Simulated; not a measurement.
A starting guess for InMo2C:

```xyz
8
Lattice="3.1139 0.0000 0.0000 -1.5570 2.6967 0.0000 0.0000 0.0000 13.9581" Properties=species:S:1:pos:R:3 pbc="T T T"
In     0.0000     1.7978    10.4686
In     1.5570     0.8989     3.4895
Mo     0.0000     1.7978     1.2004
Mo     1.5570     0.8989     8.1795
Mo     1.5570     0.8989    12.7577
Mo     0.0000     1.7978     5.7787
C      0.0000     0.0000     0.0000
C      0.0000     0.0000     6.9791
```

Problem. What pressure and largest force component does PBEsol (plane waves, PAW) find here?

Solution. -9.2 GPa and 1.67 eV/Å.

Problem. Cell and atoms are relaxed under the start's symmetry. What changes?

Solution. The volume shrinks by 1.8 % and the energy changes by -45 meV/atom; space group P6_3/mmc. Structure at the end of this first relaxation, on a coarse k-mesh:
```xyz
8
Lattice="3.1041 0.0000 0.0000 -1.5521 2.6883 0.0000 0.0000 0.0000 13.7915" Properties=species:S:1:pos:R:3 pbc="T T T"
In     0.0000     1.7922    10.3436
In     1.5521     0.8961     3.4479
Mo     0.0000     1.7922     1.1058
Mo     1.5521     0.8961     8.0015
Mo     1.5521     0.8961    12.6857
Mo     0.0000     1.7922     5.7900
C      0.0000     0.0000     0.0000
C      0.0000     0.0000     6.8957
```

The start of the workflow was typed in or built on a structure type; neither database checked (COD, Materials Project) lists it. Its standing as an ambient phase is unchecked. Symmetry was held in the PBEsol relaxation; whether a distortion lowers the energy is not shown. The run is not spin-polarised.

Potentials: the earlier of the program's two PAW sets. The files were generated under PBE; for other functionals the program regenerates the frozen cores, and for LDA and PBEsol the local potential too.
